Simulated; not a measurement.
YN (rock salt), relaxed with PBE (plane waves, PAW): a = b = c = 4.9062 Å, α = β = γ = 90.00°.

- gap (eV) = 0.21
- B₀ by P(V) fit (GPa) = 159

**Question.** The same phase is relaxed and computed with HSE06 in the same code. What are the cell and these values now?

**Answer.** a = b = c = 4.882 Å, α = β = γ = 90.00°.

- gap (eV): 1.08
- B₀ by P(V) fit (GPa): 172

All cells were relaxed under the symmetry of their starts (and spin orders); stability against distortions was not tested throughout. Rows with no word on spin ran without spin polarisation. Scalar-relativistic: spin–orbit coupling is off unless named, which matters more the heavier the elements.

Potentials: the earlier of the program's two PAW sets.

The program is a plane-wave DFT code.
